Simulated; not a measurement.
CdSe:
```yaml
crystal:
  lattice:
    - [4.34669, 0.00000, 0.00000]
    - [-2.17334, 3.76434, 0.00000]
    - [0.00000, 0.00000, 14.18069]
  atoms:
    - { symbol: Cd, position: [0.00000, 0.00000, 0.00039] }
    - { symbol: Cd, position: [0.00000, 0.00000, 0.50039] }
    - { symbol: Cd, position: [0.66667, 0.33333, 0.75020] }
    - { symbol: Cd, position: [0.33333, 0.66667, 0.25020] }
    - { symbol: Se, position: [0.00000, 0.00000, 0.81264] }
    - { symbol: Se, position: [0.00000, 0.00000, 0.31264] }
    - { symbol: Se, position: [0.66667, 0.33333, 0.56240] }
    - { symbol: Se, position: [0.33333, 0.66667, 0.06240] }
```

Relaxed with HSE06. Special points in fractions of this cell's reciprocal vectors: Γ (0.000, 0.000, 0.000); M (0.500, 0.000, 0.000); K (0.333, 0.333, 0.000); A (0.000, 0.000, 0.500); L (0.500, 0.000, 0.500); H (0.333, 0.333, 0.500).

Question: List the band energies nearest the valence-band maximum at these points for the unnamed program at the HSE06 level (PAW).

Answer: In eV from the valence-band maximum; about four levels below and three above (degenerate sets whole), none deeper than 8.9 eV; points with the same levels are listed once.

| k | below | above |
|---|---|---|
| Γ | -0.40 -0.40 -0.02 0.00 0.00 | 1.50 3.15 3.23 |
| M | -1.36 -1.36 -1.34 -0.93 -0.76 | 3.47 3.75 4.32 |
| K | -1.91 -1.46 -1.46 -1.14 | 4.73 5.20 5.20 |
| A | -0.12 -0.12 -0.12 -0.12 | 2.45 2.45 3.29 3.29 |
| L | -1.25 -1.25 -0.95 -0.95 | 3.91 3.91 4.34 4.34 |
| H | -1.51 -1.51 -1.35 -1.35 | 4.88 4.88 5.28 5.28 |

Space group P6_3mc. A made-up cell: these elements were put on the sites of a structure type. Its sites differ from those of the usual phase in this space group: another stacking or structure type. Symmetry was held in the HSE06 relaxation; whether a distortion lowers the energy is not shown. The hybrid was solved on a coarse mesh, the path and, where they were found, the r²SCAN edge points; its band edges are the extreme levels among these. Scalar-relativistic: spin–orbit coupling is off unless named, which matters more the heavier the elements.

Potentials: the later of the program's two PAW sets.
